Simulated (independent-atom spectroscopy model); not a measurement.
# Angle-resolved photoemission from 1.9 nm SiC on MgO

Calculated: angle-resolved photoelectron peak ratio of a uniform film on a substrate, with effective attenuation lengths from TPP-2M inelastic mean free paths (nominal band gaps) corrected for elastic scattering by the single-scattering albedo, Dirac-Hartree-Slater cross sections, magic-angle geometry in the dipole approximation. Angles are from the surface normal. Film SiC (2.92 g/cm³) on MgO (3.58 g/cm³), photon energy 1253.6 eV, peaks C 1s (film) and O 1s (substrate).

Attenuation lengths: 1.98 nm for the film peak in the film, 1.55 nm for the substrate peak in the film and 1.59 nm in the substrate.

The ratio is R = R∞·[1 − exp(−d/(L_f cos θ))]/exp(−d/(L_s cos θ)), with L_f and L_s the first two lengths and R∞ = 0.3557 the ratio of the bulk signals, which holds the third.

| emission angle (°) | film/substrate ratio |
| --- | --- |
| 0 | 0.749 |
| 10 | 0.770 |
| 20 | 0.841 |
| 30 | 0.983 |
| 40 | 1.26 |
| 45 | 1.50 |
| 50 | 1.86 |
| 55 | 2.46 |
